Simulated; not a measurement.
Cs₂O₂:
```xyz
4
Lattice="-2.1893 3.2933 3.8228 2.1893 -3.2933 3.8228 2.1893 3.2933 -3.8228" Properties=species:S:1:pos:R:3 pbc="T T T"
Cs     0.0000     0.0000     1.9663
Cs     0.0000     0.0000     5.6792
O      0.0000     4.0479     0.0000
O      0.0000     2.5388     0.0000
```

Relaxed with DFT-PBE with PAW potentials. Indices refer to the conventional cell of Immm, a = 4.3785 Å, b = 6.5867 Å, c = 7.6455 Å, α = β = γ = 90.00°.

Problem. Simulate the powder diffraction pattern (Cu Kα, λ = 1.54184 Å; lines above 1 %) up to 2θ = 90°.

Solution. Simulated powder pattern, Cu Kα, λ = 1.54184 Å (kinematic, ideal powder, no thermal factors, no anomalous dispersion; the 30 strongest lines at most, above 1 %, up to 2θ = 90°):

```
2θ (°)  d (Å)  I/Imax (%)    hkl
------  -----  ----------  -----
17.77   4.990         4.9  (011)
23.27   3.823          41  (002)
24.41   3.646          79  (110)
27.08   3.293          39  (020)
33.98   2.639         100  (112)
35.99   2.495          34  (022)
41.24   2.189          15  (200)
46.26   1.963          20  (130)
47.57   1.911         9.6  (004)
47.88   1.900          12  (202)
50.03   1.823          14  (220)
52.40   1.746          21  (132)
54.18   1.693          17  (114)
55.59   1.653         9.9  (024)
55.83   1.647         3.9  (040)
55.87   1.646          19  (222)
61.30   1.512         8.9  (042)
64.74   1.440         7.4  (204)
65.51   1.425         5.2  (310)
68.53   1.369          11  (134)
70.53   1.335          11  (312)
71.51   1.319         9.3  (224)
71.72   1.316         3.9  (240)
75.34   1.261         4.8  (150)
76.57   1.244         9.2  (242)
78.73   1.215         4.0  (330)
79.71   1.203         7.5  (116)
80.11   1.198         5.9  (152)
83.45   1.158         5.7  (332)
84.88   1.142         5.2  (314)
```

The workflow started from a Materials Project entry (that database holds measured and hypothetical structures alike); the Crystallography Open Database copy checked does not list it. Its standing as an ambient phase is unchecked. The PBE relaxation kept the symmetry of its start; whether a distortion lowers the energy is not shown. Spin–orbit coupling is left out wherever it is not named.

Potentials: the later of the program's two PAW sets.
